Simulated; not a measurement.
LaZn, a known structure type with other elements, at an estimated volume

```
CELL_PARAMETERS angstrom
3.70134 0.00000 0.00000
0.00000 3.70134 0.00000
0.00000 0.00000 3.70134
ATOMIC_POSITIONS crystal
Zn 0.00000 0.00000 0.00000
La 0.50000 0.50000 0.50000
```

The numbers come from plane-wave PAW DFT: r2SCAN, no spin polarisation, 500 eV, 9×9×9 Γ-centred k points, fermi-dirac occupations (width 0.1 eV). Nothing was relaxed.

- Formation energy: -0.32 eV an atom against the elements' usual phases (free molecules for gases, crystals otherwise, with no correction for O₂ or N₂), so it is bound against them; other compounds may still compete. Relaxing would lower it.
- Electronic structure: It is a metal, with about 2 states/eV a cell as the mean within 0.25 eV of the Fermi level, mostly La d (75 %).
- Stress: The pressure is 2.4 GPa (compression positive), so with the atoms held at these fractions the cell would first expand.
- Forces: The forces vanish by the symmetry of the sites.
- Charges: Bader charges in e: La +1.09, Zn -1.09. In the mean La gives up most and Zn takes most.
- Contacts: Zn–La at 3.21 Å: least valence density 0.14 e/Å³ and ELF 0.18 there. Zn–Zn at 3.70 Å: least valence density 0.12 e/Å³ and ELF 0.56 there. La–La at 3.70 Å: least valence density 0.08 e/Å³ and ELF 0.06 there. Both are smooth PAW fields, read partly inside the augmentation spheres.

Origin: a known structure type with other elements, at an estimated volume, so it need not be a known compound. Caveats: f levels without a U or exact exchange are poorly placed.

Run time: the run behind this (2 atoms in its input) needed 11 s on one thread of Intel Xeon 6975P-C (Granite Rapids). Launch command: `dft run input.yaml --threads 1 --pin off --max-ram 2560MiB --backend cpu --events-out ev --progress --plain --runs-dir out`. The host was shared, and the program was a development build.
